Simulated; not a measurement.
Here is the system:

NaBi:
```cif
data_BiNa
_chemical_formula_sum 'Na1 Bi1'
_space_group_name_H-M_alt 'P 1'
_space_group_IT_number 1
_cell_length_a 3.42224
_cell_length_b 3.42224
_cell_length_c 4.95754
_cell_angle_alpha 90.000
_cell_angle_beta 90.000
_cell_angle_gamma 90.000
loop_
_space_group_symop_operation_xyz
  'x, y, z'
loop_
_atom_site_label
_atom_site_type_symbol
_atom_site_fract_x
_atom_site_fract_y
_atom_site_fract_z
_atom_site_occupancy
Na1 Na 0.50000 0.50000 0.50000 1
Bi1 Bi 0.00000 0.00000 0.00000 1
```

This is the PBE-relaxed structure.

All from PBE in a plane-wave PAW code, unless another level is named. Estimate the formation energy from the elements (no fitted shifts).

-0.31 eV/atom.

What about the density of states at the Fermi level?

0.37 states/eV per atom (mean over ±0.08 eV).

Predict the gap with spin–orbit coupling.

none (metallic).

Space group P4/mmm (L1₀ or tetragonal B2). The first step of the workflow began from a Materials Project structure, measured or hypothetical; the Crystallography Open Database copy checked does not list it. With Na and Bi taken as one species the cell has the higher symmetry Fm-3m, so it may be an ordered model of a mixed-site phase. Whether it is the stable phase at ambient conditions was not checked. The cell was relaxed with PBE under the symmetry of its start; of distortions, only those at the zone centre were tested. The references are the lowest solids computed at this level, not always the standard phases. Scalar-relativistic: spin–orbit coupling is off unless named, which matters more the heavier the elements.

Potentials: the later of the program's two PAW sets.
